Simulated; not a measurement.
Input and command of a plane-wave DFT calculation:

```yaml
crystal:
  lattice:
    - [10.4, 0.0, 0.0]
    - [0.0, 13.9, 0.0]
    - [0.0, 0.0, 13.8]
  atoms:
    - { symbol: H, position: [0.4330459085, 0.423897437, 0.4410128568] }
    - { symbol: H, position: [0.5669540915, 0.576102563, 0.5589871432] }
    - { symbol: H, position: [0.4495567137, 0.3292677725, 0.5774636811] }
    - { symbol: H, position: [0.5504432863, 0.6707322275, 0.4225363189] }
    - { symbol: C, position: [0.4902755471, 0.4021532008, 0.5838334458] }
    - { symbol: C, position: [0.5097244529, 0.5978467992, 0.4161665542] }
    - { symbol: "N", position: [0.4768187903, 0.4537176062, 0.5026480964] }
    - { symbol: "N", position: [0.5231812097, 0.5462823938, 0.4973519036] }
    - { symbol: O, position: [0.5427467046, 0.4328970687, 0.6589595543] }
    - { symbol: O, position: [0.4572532954, 0.5671029313, 0.3410404457] }
basis:
  ecutwfc: 420
kpoints:
  mp_grid: { grid: [1, 1, 1] }
hamiltonian:
  xc: pbe
  dispersion: d3bj
scf:
  occupations: { method: gaussian, width: 0.01 }
output:
  forces: true
  eigenvalues: true
relax:
  adjacent_minimum: "off"
  f_tol: 0.01
  max_steps: 60
```

```bash
dft run input.yaml --threads 4 --pin off --max-ram 9216MiB --backend cpu --events-out ev --progress --plain --runs-dir out
```

Processor: Arm Neoverse V2, 4 threads, on a host shared with other jobs.

Task: How long does it run, and how much memory does it take?

Result: About 16 s on 4 threads of Arm Neoverse V2, on a shared host, peak memory 1 GiB. It solves 27 bands at 1 k points (the mesh reduced by the symmetry that the task leaves, which can be less than the crystal's) with about 38983 plane waves, in 48 SCF iterations over 9 ionic steps.
